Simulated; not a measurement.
Al₂HgSe₄:
```
CELL_PARAMETERS angstrom
     -2.90604     2.90604     5.42170
      2.90604    -2.90604     5.42170
      2.90604     2.90604    -5.42170
ATOMIC_POSITIONS crystal
  Al 0.25000 0.75000 0.50000
  Al 0.50000 0.50000 0.00000
  Hg 0.00000 0.00000 0.00000
  Se 0.13255 0.59233 0.99882
  Se 0.40767 0.40649 0.54021
  Se 0.59351 0.13373 0.00118
  Se 0.86627 0.86745 0.45979
```

Relaxed with HSE06. Special points in fractions of this cell's reciprocal vectors: Γ (0.000, 0.000, 0.000); X (0.000, 0.000, 0.500); P (0.250, 0.250, 0.250); N (0.000, 0.500, 0.000); M (0.500, 0.500, -0.500); S (0.322, 0.678, -0.322); S0 (-0.322, 0.322, 0.322); R (-0.144, 0.144, 0.500); G (0.500, 0.500, -0.144).

Problem. List the band energies nearest the valence-band maximum at these points for plane-wave PAW HSE06.

Solution. In eV from the valence-band maximum; about four levels below and three above (degenerate sets whole), none deeper than 8.9 eV; points with the same levels are listed once.

```
k                          below           above
-  -----------------------------  --------------
Γ    -1.40 -1.40 -0.08 0.00 0.00  2.42 4.06 4.67
X        -0.56 -0.53 -0.26 -0.12  2.92 4.57 5.15
P        -0.58 -0.57 -0.47 -0.31  3.23 4.79 4.91
N        -1.21 -0.92 -0.60 -0.19  4.41 5.29 5.44
M  -1.14 -1.14 -1.12 -0.54 -0.54  3.31 4.12 4.12
S        -1.33 -1.19 -0.41 -0.11  4.21 4.55 5.00
R        -0.66 -0.58 -0.50 -0.18  3.30 4.79 5.38
```

Space group I-4. The workflow started from a Materials Project entry (that database holds measured and hypothetical structures alike); the Crystallography Open Database files this formula in space group No. 82, but the cells were not matched. Its standing as an ambient phase is unchecked. Symmetry was held in the HSE06 relaxation; its stability against distortions is not shown here. The hybrid was solved on a coarse mesh, the path and, where they were found, the r²SCAN edge points; its band edges are the extreme levels among these. Scalar-relativistic: spin–orbit coupling is off unless named, which matters more the heavier the elements.

Potentials: the later of the program's two PAW sets.
